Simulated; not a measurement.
## YRh5: course of a relaxation

Method: DFT r2SCAN, scalar-relativistic, plane waves, PAW. Run with 500 eV cutoff, 12×12×8 k-mesh, Gaussian smearing of 0.10 eV, no spin polarisation.

What was changed: biaxial strain in the a-b plane, c and atoms relaxed: -2.0 %.

Command:

```bash
dft run input.yaml --threads 1 --pin off --max-ram 2560MiB --backend cpu --events-out ev --progress --plain --runs-dir out
```

Input:

```yaml
crystal:
  lattice:
    - [5.0784658404, 0.0, 0.0]
    - [-2.5392329202, 4.3980804301, 0.0]
    - [0.0, 0.0, 4.3425388743]
  atoms:
    - { symbol: "Y", position: [0.0, 0.0, 0.0] }
    - { symbol: Rh, position: [0.3333333333, 0.6666666667, 0.0] }
    - { symbol: Rh, position: [0.6666666667, 0.3333333333, 0.0] }
    - { symbol: Rh, position: [0.5, 0.0, 0.5] }
    - { symbol: Rh, position: [0.5, 0.5, 0.5] }
    - { symbol: Rh, position: [0.0, 0.5, 0.5] }
basis:
  ecutwfc: 500
kpoints:
  mp_grid: { grid: [12, 12, 8] }
hamiltonian:
  xc: r2scan
scf:
  occupations: { method: gaussian, width: 0.1 }
output:
  forces: true
  stress: true
  eigenvalues: true
  write_density: true
  write_potential: true
  elf: true
  volumetric_format: npy
relax:
  adjacent_minimum: "off"
  f_tol: 0.008
  max_steps: 40
  cell: { stress_tol: 0.015, fix: [a, b, gamma] }
```

F is the free energy. Steps run on the plane waves of an earlier cell, but the last one, and at times one on the way, on a freshly chosen basis, so a repeated geometry can differ a little in energy. The held parts of the cell keep their stress, so P needn't end at zero.

Steps:

```tsv
step	F − F(1) (eV)	largest force component (eV/Å)	V (Å³/atom)	P (GPa)
1	0.0000	0.000	16.165	5.60
2	-0.0002	0.000	16.205	5.04
3	-0.0003	0.000	16.192	5.23
4	-0.0003	0.000	16.192	5.23
```

Relaxed structure:

```yaml
crystal:
  lattice:
    - [5.07847, 0.00000, 0.00000]
    - [-2.53923, 4.39808, 0.00000]
    - [0.00000, 0.00000, 4.34963]
  atoms:
    - { symbol: Y, position: [0.00000, 0.00000, 0.00000] }
    - { symbol: Rh, position: [0.33333, 0.66667, 0.00000] }
    - { symbol: Rh, position: [0.66667, 0.33333, 0.00000] }
    - { symbol: Rh, position: [0.50000, 0.00000, 0.50000] }
    - { symbol: Rh, position: [0.50000, 0.50000, 0.50000] }
    - { symbol: Rh, position: [0.00000, 0.50000, 0.50000] }
```

The structure is hexagonal, space group P6/mmm (No. 191). Conventional cell: a = 5.078 Å, b = 5.078 Å, c = 4.350 Å, α = 90.00°, β = 90.00°, γ = 120.00°. Y (site symmetry 6/mmm) has 18 Rh at 2.93 to 3.34 Å as nearest neighbours. Rh (site symmetry -6m2) has 9 Rh at 2.62 to 2.93 Å and 3 Y at 2.93 Å as nearest neighbours. Rh (site symmetry mmm) has 8 Rh at 2.54 to 2.62 Å as nearest neighbours.

The run converged. It took 4.1 min on 1 thread of Arm Neoverse V2, with other jobs on the host, peak memory 0.9 GiB.